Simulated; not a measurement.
LiBr (rock salt)

```xyz
2
Lattice="0.0000 2.7400 2.7400 2.7400 0.0000 2.7400 2.7400 2.7400 0.0000" Properties=species:S:1:pos:R:3 pbc="T T T"
Br     0.0000     0.0000     0.0000
Li     2.7400     2.7400     2.7400
```

The slice is a {100} plane (indices of the conventional cell) through the point (0.500, 0.500, 0.500) (fractional), spanned by u = [100] and v = [0 1 -1] in vectors of this cell: u (3.87 Å) and v (3.87 Å, at 90° to u). It covers one period; positions are fractions (u, v).

The numbers are results of r2SCAN (plane waves to 500 eV, PAW, scalar-relativistic), not measurements. k mesh 10×10×10. Inside the PAW spheres the values are not all-electron values, and peaks at nuclei hang on which shells count as valence. LiBr was relaxed with its symmetry unable to fall.

Problem. What is the valence density on the shortest Br–Li line in this plane (2.74 Å), at its minimum between the atoms?

Solution. 0.07 e/Å³.

Problem. What is the ELF at the density minimum of the shortest Br–Li line in this plane (2.74 Å)?

Solution. 0.0.

Problem. Predict the map of the electron localisation function (ELF) on the slice.

Solution. 
```
|xxxxx:                     :xxxx|
|xxxx+.     ...........     .+xxx|
|xxx#:    .::---------::.    :#xx|
|xx+:    .-=++*******++=-.    :+x|
|::     .-+*####%%%####*+-.     :|
|      .-*#%%%%%%%%%%%%%#*-.     |
|     .-*#%%@@@@@@@@@@@%%#*-.    |
|    .-*#%@@@@@@@@@@@@@@@%#*-.   |
|   .-+#%@@@@@@@@@@@@@@@@@%#+-.  |
|   :=*%%@@@@@@@@@@@@@@@@@%%*=:  |
|  .:+#%@@@@@@@%###%@@@@@@@%#+:. |
|  .-+#%@@@@@@#+xxx+#@@@@@@%#+-. |
|  .-*#%@@@@@#=xxxxx=#@@@@@%#*-. |
|  .-*#%@@@@%+xxxxxxx+%@@@@%#*-. |
|  .-*%%@@@@#xxxxxxxxx#@@@@%%*-. |
|  .-*%%@@@@#xxxxxxxxx#@@@@%%*-. |
|  .-*%%@@@@#xxxxxxxxx#@@@@%%*-. |
|  .-*#%@@@@%+xxxxxxx+%@@@@%#*-. |
|  .-*#%@@@@@#=xxxxx=#@@@@@%#*-. |
|  .-+#%@@@@@@#+xxx+#@@@@@@%#+-. |
|  .:+#%@@@@@@@%###%@@@@@@@%#+:. |
|   :=*%%@@@@@@@@@@@@@@@@@%%*=:  |
|   .-+#%@@@@@@@@@@@@@@@@@%#+-.  |
|    .-*#%@@@@@@@@@@@@@@@%#*-.   |
|     .-*#%%@@@@@@@@@@@%%#*-.    |
|      .-*#%%%%%%%%%%%%%#*-.     |
|::     .-+*####%%%####*+-.     :|
|xx+:    .-=++*******++=-.    :+x|
|xxx#:    .::---------::.    :#xx|
|xxxx+.     ...........     .+xxx|
|xxxxx:                     :xxxx|
|xxxxx-                     -xxxx|
```
Scale: ten equal steps from 0.00 (start of ' ') to 0.89 (end of '@'), in the order ' .:-=+*#%@'. Values: electron localisation function (ELF). The map has 32 points along u (one character each, u = 0 at the left) and 32 along v (v = 0 in the bottom row). Points within 0.5 Å of a nucleus are blanked (x), as the pseudised field means little there.
